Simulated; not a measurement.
Given:

TiPbO$_{3}$:
Space group P4mm (No. 99); a = b = 3.842 Å, c = 4.485 Å, α = β = γ = 90.00°

```json
[
 {"atom": "Ti", "site": "1b", "symmetry": "4mm", "x": "0.5000", "y": "0.5000", "z": "0.4750"},
 {"atom": "Pb", "site": "1a", "symmetry": "4mm", "x": "0.0000", "y": "0.0000", "z": "0.0235"},
 {"atom": "O", "site": "1b", "symmetry": "4mm", "x": "0.5000", "y": "0.5000", "z": "0.8632"},
 {"atom": "O", "site": "2c", "symmetry": "2mm.", "x": "0.0000", "y": "0.5000", "z": "0.3721"}
]
```

This is the r²SCAN-relaxed structure.

Q: All from plane-wave PAW r²SCAN, unless another level is named. Predict the smallest direct gap on the standard path.

A: 3.15 eV.

Q: Predict the formation energy from the elements (no fitted shifts).

A: -2.52 eV/atom.

Q: And the hole effective mass?

A: 0.34, 0.60, 1.0 mₑ (principal values).

Q: Give the valence-band maximum.

A: at X.

Q: Next, the weight of the conduction-edge state by species (Voronoi cells)?

A: Ti 85 %, O 14 %.

Q: And the conduction-band minimum?

A: at Z.

Its axis ratio c/a = 1.17 departs by over 6 % from that of the usual cell of this phase: another minimum, or an error of the functional. Symmetry was held in the r²SCAN relaxation; phonons on a q-mesh show no instability. No spin polarisation was allowed. The references are the lowest solids computed at this level, not always the standard phases (solids in place of the gases). Scalar-relativistic: spin–orbit coupling is off unless named, which matters more the heavier the elements.

Potentials: the later of the program's two PAW sets.
